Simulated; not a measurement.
input.yaml

```yaml
crystal:
  lattice:
    - [5.4780041031, 0.0, 0.0]
    - [0.0, 5.4780041031, 0.0]
    - [0.0, 0.0, 5.4780041031]
  atoms:
    - { symbol: Al, position: [0.5, 0.5, 0.5] }
    - { symbol: Nb, position: [0.0, 0.5, 0.7283583954] }
    - { symbol: Nb, position: [0.5, 0.2716416046, 0.0] }
    - { symbol: Nb, position: [0.7283583954, 0.0, 0.5] }
    - { symbol: Nb, position: [0.0, 0.5, 0.2716416046] }
    - { symbol: Nb, position: [0.5, 0.7283583954, 0.0] }
    - { symbol: Nb, position: [0.2716416046, 0.0, 0.5] }
    - { symbol: Bi, position: [0.0, 0.0, 0.0] }
basis:
  ecutwfc: 420
kpoints:
  mp_grid: { grid: [8, 8, 8] }
hamiltonian:
  xc: pbe
scf:
  occupations: { method: gaussian, width: 0.1 }
output:
  forces: true
  stress: true
  eigenvalues: true
  populations: true
```

Command:
```bash
dft run input.yaml --threads 1 --pin off --max-ram 2560MiB --backend cpu --events-out ev --progress --plain --runs-dir out
```

The calculation used DFT PBE, scalar-relativistic, plane waves, PAW.

From the run's log, abridged:

```
Pseudopotentials: kind: paw
Pseudopotential: Al, paw, valence charge 3, recommended cutoff 420 eV (normal)
Pseudopotential: Nb, paw, valence charge 13, recommended cutoff 420 eV (normal)
Pseudopotential: Bi, paw, valence charge 15, recommended cutoff 420 eV (normal)
Functional definition: PBE
Crystal: 8 atoms, lattice volume = 164.387 Å³
Basis set: ecut = 420 eV, 3191 PW (Γ), exchange–correlation on 80×80×80 points (8 copies of the dense FFT grid, shifted against one another)
Bands: 58, of which v1, the nominal top of the filled ones, is band 48 counted from 1 (47 counted from 0)
Symmetry: 24 space group operations
Space group: Pm-3 (ITA 200), of the structure as read, at distance tolerance 5.5e-5 Å
k-points: 45 of 512
Initial density: superposition of atomic densities (neutral atoms: chi_scale 0, normalization atom), corrected by the library's trained network
Initial wavefunctions: pseudopotential atomic-orbital guess
Functional: x = pbe(κ = 0.804, μ = 0.21951497), c = pbe(β = 0.06672455)
SCF iter   1: F=—  HF=-40247.521471 eV  |F-HF|=—  |Δ(HF+E_count)|=         —  Δρ=6.11e-3  dr2=5.13e-2  ethr=1.77e-3  ⟨swp⟩=6.1  Hψ=10322  notcnv=0
SCF iter   2: F=—  HF=-40247.513928 eV  |F-HF|=—  |Δ(HF+E_count)|=   7.54e-3  Δρ=3.38e-3  dr2=1.74e-2  ethr=5.34e-5  ⟨swp⟩=1.2  Hψ=3080  notcnv=0  defer=1
SCF iter   3: F=—  HF=-40247.510394 eV  |F-HF|=—  |Δ(HF+E_count)|=   3.53e-3  Δρ=5.04e-4  dr2=9.65e-4  ethr=1.82e-5  ⟨swp⟩=2.0  Hψ=3128  notcnv=0  defer=1
SCF iter   4: F=—  HF=-40247.510222 eV  |F-HF|=—  |Δ(HF+E_count)|=   1.72e-4  Δρ=1.30e-4  dr2=7.16e-5  ethr=1.01e-6  ⟨swp⟩=2.0  Hψ=3199  notcnv=0  defer=1
SCF iter   5: F=—  HF=-40247.510220 eV  |F-HF|=—  |Δ(HF+E_count)|=   1.71e-6  Δρ=3.36e-5  dr2=3.71e-6  ethr=7.46e-8  ⟨swp⟩=2.0  Hψ=3277  notcnv=0  defer=1
SCF iter   6: F=—  HF=-40247.510219 eV  |F-HF|=—  |Δ(HF+E_count)|=   7.26e-7  Δρ=9.50e-6  dr2=1.98e-7  ethr=3.86e-9  ⟨swp⟩=2.0  Hψ=3459  notcnv=0  defer=1
SCF iter   7: F=-40247.510219 eV  HF=-40247.510219 eV  |F-HF|=9.86e-9  |Δ(HF+E_count)|=   4.75e-8  Δρ=2.00e-6  dr2=1.16e-8  ethr=1.04e-10  ⟨swp⟩=10.5  Hψ=10388  notcnv=0
SCF 1 converged in 7 iterations: F = -40247.510219 eV  dr2 = 1.16e-8
SCF converged after 7 iterations
Free energy (F): -40247.510219 eV
Harris-Foulkes:  -40247.510219 eV  (|F-HF|=9.86e-9)
Internal energy: -40247.447739 eV  (E = F + TS)
E sigma→0 (E₀):  -40247.478979 eV
Entropy (-TS):   -0.062481 eV (-7.810 meV/atom)
Fermi energy:    14.586607 eV
--- Per-component energies (eV) ---
  E_band       = -683.176118
  E_kinetic    = 2672.645751
  E_local      = -6428.555343  (includes V_loc(G=0)·N_el)
  E_nonlocal   = 1291.198481
  E_hartree    = 2078.383804
  E_xc         = -1234.266025
  E_vxc        = -1438.174891  (∫ρ·V_xc dr)
  E_paw        = -29573.298865  (= ΣΔE_a)
  E_vpaw       = -937.059250  (= ΣTr[D̂ρ^β])
  E_aug_tail   = -0.000405  (compensation charges beyond the density's cutoff)
  E_ewald      = -9053.555137
  E_smearing   = -0.062481  (= −TS)
--- Forces (eV/Å), atoms counted from 1 ---
  atom   1  Al     0.00000000     0.00000000     0.00000000
  atom   2  Nb     0.00000000     0.00000000     0.74334312
  atom   3  Nb     0.00000000    -0.74334312     0.00000000
  atom   4  Nb     0.74334312     0.00000000     0.00000000
  atom   5  Nb     0.00000000     0.00000000    -0.74334312
  atom   6  Nb     0.00000000     0.74334312     0.00000000
  atom   7  Nb    -0.74334312     0.00000000     0.00000000
  atom   8  Bi     0.00000000     0.00000000     0.00000000
--- Stress (GPa, compression-positive) ---
      -11.979062       0.000000       0.000000
        0.000000     -11.979062       0.000000
        0.000000       0.000000     -11.979062
  P = ⅓ Tr σ = -11.9791 GPa (-119.791 kbar)
--- Band table (eV; the first three rows and the last of 45) ---
  k-point 0: bands = ["-40.1803", "-40.1369", "-40.1369", "-39.9084", "-39.9084", "-39.9084", "-16.9722", "-16.9722", "-16.8743", "-16.3341", "-16.3341", "-16.3341", "-16.0599", "-16.0599", "-16.0599", "-16.0507", "-16.0507", "-16.0507", "-15.9059", "-15.9059", "-15.9059", "-15.3297", "-15.3297", "-15.3297", "-8.1217", "-8.1217", "-8.0979", "-8.0979", "-8.0979", "3.0911", "8.5079", "10.8215", "10.8215", "10.8215", "11.8896", "11.8896", "12.0766", "12.0766", "12.0766", "12.4331", "12.9691", "12.9691", "12.9691", "13.5382", "14.0048", "14.0048", "14.0048", "14.5402", "14.5402", "15.3062", "16.6532", "16.6532", "16.6532", "17.5313", "17.5313", "17.6209", "17.6209", "17.8350"]
  k-point 1: bands = ["-40.1778", "-40.1381", "-40.1342", "-39.9126", "-39.9084", "-39.9084", "-16.9705", "-16.9528", "-16.8624", "-16.3326", "-16.3325", "-16.3247", "-16.0718", "-16.0701", "-16.0587", "-16.0586", "-16.0446", "-16.0399", "-15.9072", "-15.9060", "-15.9035", "-15.3716", "-15.3298", "-15.3298", "-8.1218", "-8.1212", "-8.0991", "-8.0979", "-8.0978", "3.1144", "8.5186", "10.7214", "10.8244", "10.8835", "11.7861", "11.9396", "12.1071", "12.1172", "12.1637", "12.5679", "12.9085", "12.9316", "12.9745", "13.5587", "14.0096", "14.0138", "14.0658", "14.5677", "14.5905", "15.4822", "16.4747", "16.5646", "16.5964", "17.3590", "17.4359", "17.5261", "17.6053", "17.7006"]
  k-point 2: bands = ["-40.1712", "-40.1417", "-40.1270", "-39.9234", "-39.9084", "-39.9084", "-16.9656", "-16.9346", "-16.7970", "-16.3290", "-16.3287", "-16.2995", "-16.0841", "-16.0813", "-16.0805", "-16.0554", "-16.0434", "-16.0308", "-15.9105", "-15.9058", "-15.8972", "-15.4817", "-15.3301", "-15.3300", "-8.1221", "-8.1199", "-8.1020", "-8.0980", "-8.0977", "3.1719", "8.5518", "10.4633", "10.8280", "11.0498", "11.4518", "12.1569", "12.1812", "12.2152", "12.5858", "12.6835", "12.8956", "12.9490", "13.0495", "13.6108", "13.9524", "14.0353", "14.1304", "14.5472", "14.6437", "15.7606", "16.1311", "16.3989", "16.4517", "17.1765", "17.2175", "17.3444", "17.4291", "17.4917"]
  k-point 44: bands = ["-40.1196", "-40.1196", "-40.1196", "-39.9418", "-39.9418", "-39.9418", "-16.6509", "-16.6509", "-16.6509", "-16.2548", "-16.2324", "-16.2324", "-16.2324", "-16.2313", "-16.0199", "-16.0199", "-16.0111", "-16.0111", "-15.9462", "-15.9462", "-15.9462", "-15.6582", "-15.6582", "-15.6582", "-8.1184", "-8.1184", "-8.1060", "-8.1060", "-8.1060", "3.4862", "9.7648", "10.7453", "10.7453", "10.7453", "11.7338", "11.7338", "11.7338", "13.1047", "13.1047", "13.1047", "13.5610", "13.5610", "13.5610", "13.9418", "13.9418", "14.6789", "14.6789", "14.6789", "14.7169", "14.7169", "14.7169", "15.3149", "15.3149", "16.5795", "16.5795", "16.5795", "16.5913", "16.5913"]
--- Löwdin populations: 8 sites ---
  site symbol q [e]
     0     Al      3.3203
     1     Nb     12.8782
     2     Nb     12.8782
     3     Nb     12.8782
     4     Nb     12.8782
     5     Nb     12.8782
     6     Nb     12.8782
     7     Bi     14.9758
  spilling = 0.004527 (of n_electrons = 96.000000)
```

Self-consistency was reached.

Spin–orbit coupling is left out, which can shift energies with elements as heavy as these.

The PBE single point behind this (8 atoms in its input) took 29 s on one thread (processor not recorded). The program was a development build.
